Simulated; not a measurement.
WC (rock salt, space group No. 225) under volume change, the unnamed program at the LDA level (PAW), scaled uniformly.

```tsv
V (Å³/atom)	E − E(relaxed) (meV/atom)	P (GPa)
9.190	122.3	46.81
9.493	51.4	28.67
9.796	12.2	13.20
10.099	0.0	0.00
10.402	10.9	-11.26
10.705	41.5	-20.86
11.008	88.9	-29.04
```

### Question
What does a third-order Birch–Murnaghan fit give for V₀, B₀ and B′?

### Answer
V₀ = 10.10 Å³/atom, B₀ = 405 GPa, B′ = 4.3.

Space group Fm-3m (rock salt). The first step of the workflow began from a Materials Project structure, measured or hypothetical; the Crystallography Open Database copy checked does not list it. It is not the phase usual at ambient conditions (space group No. 187). The LDA relaxation kept the symmetry of its start; whether a distortion lowers the energy is not shown. The run is not spin-polarised. Its formation energy is positive at this level, so the cell may be metastable or incomplete. Spin–orbit coupling is left out wherever it is not named.

Potentials: the earlier of the program's two PAW sets. The files were generated under PBE; for other functionals the program regenerates the frozen cores, and for LDA and PBEsol the local potential too.
